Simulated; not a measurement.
MnSe: collinear spin orders tried at one geometry (relaxed with r²SCAN), each a single point on a coarse k-mesh and not all checked for lower states; spin gives the starting moment in μB.

A:
```yaml
crystal:
  lattice:
    - [2.09379, 1.20885, 6.83828]
    - [-2.09379, 1.20885, 6.83828]
    - [0.00000, -2.41770, 6.83828]
  atoms:
    - { symbol: Mn, position: [0.00000, 0.00000, 0.00000], spin: 4.7 }
    - { symbol: Se, position: [0.37500, 0.37500, 0.37500], spin: 0.2 }
    - { symbol: Mn, position: [0.50000, 0.50000, 0.50000], spin: -4.7 }
    - { symbol: Se, position: [0.87500, 0.87500, 0.87500], spin: -0.2 }
```

B:
```yaml
crystal:
  lattice:
    - [4.18758, 0.00000, 0.00000]
    - [0.00000, 4.18758, 0.00000]
    - [0.00000, 0.00000, 5.92213]
  atoms:
    - { symbol: Mn, position: [0.00000, 0.00000, 0.00000], spin: 4.7 }
    - { symbol: Se, position: [0.00000, 0.50000, 0.25000], spin: 0.2 }
    - { symbol: Mn, position: [0.50000, 0.50000, 0.50000], spin: -4.7 }
    - { symbol: Se, position: [0.50000, 0.00000, 0.75000], spin: -0.2 }
```

C:
```yaml
crystal:
  lattice:
    - [0.00000, 2.96106, 2.96106]
    - [2.96106, 0.00000, 2.96106]
    - [2.96106, 2.96106, 0.00000]
  atoms:
    - { symbol: Mn, position: [0.00000, 0.00000, 0.00000], spin: 4.7 }
    - { symbol: Se, position: [0.25000, 0.25000, 0.25000], spin: 0.2 }
```

Problem. Put the candidates in order of energy, lowest first, for plane-wave PAW r²SCAN.

Solution. B (0 meV/atom), A (14 meV/atom), C (60 meV/atom)

Largest site moments (Löwdin): A 4.64, B 4.62, C 4.73 μB.

Space group F-43m (zinc blende), spins aside. The workflow started from an entry of the Crystallography Open Database (COD), which files this formula under 3 space groups. Whether it is the stable phase at ambient conditions was not checked. All three orders use the same cubic geometry; whether a distortion lowers the energy is not shown. The runs shown start from the moments given; the last run of the workflow is antiferromagnetic, chosen from 3 collinear starts compared on coarse meshes (ties went to the first, and starts can fall back to one state), not a proven ground state. No Hubbard U is applied.

Potentials: the later of the program's two PAW sets.
